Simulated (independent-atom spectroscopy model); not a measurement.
# Angle-resolved photoemission from 1.9 nm ZnO on SiC

Calculated: angle-resolved photoelectron peak ratio of a uniform film on a substrate, with effective attenuation lengths from TPP-2M inelastic mean free paths (nominal band gaps) corrected for elastic scattering by the single-scattering albedo, Dirac-Hartree-Slater cross sections, magic-angle geometry in the dipole approximation. Angles are from the surface normal. Film ZnO (4.98 g/cm³) on SiC (3.21 g/cm³), photon energy 5414.7 eV, peaks Zn 2s (film) and Si 1s (substrate).

Attenuation lengths: 6.02 nm for the film peak in the film, 5.21 nm for the substrate peak in the film and 5.94 nm in the substrate.

The ratio is R = R∞·[1 − exp(−d/(L_f cos θ))]/exp(−d/(L_s cos θ)), with L_f and L_s the first two lengths and R∞ = 0.6203 the ratio of the bulk signals, which holds the third.

| emission angle (°) | film/substrate ratio |
| --- | --- |
| 0 | 0.242 |
| 10 | 0.246 |
| 20 | 0.261 |
| 30 | 0.289 |
| 40 | 0.337 |
| 45 | 0.374 |
| 50 | 0.425 |
| 55 | 0.496 |
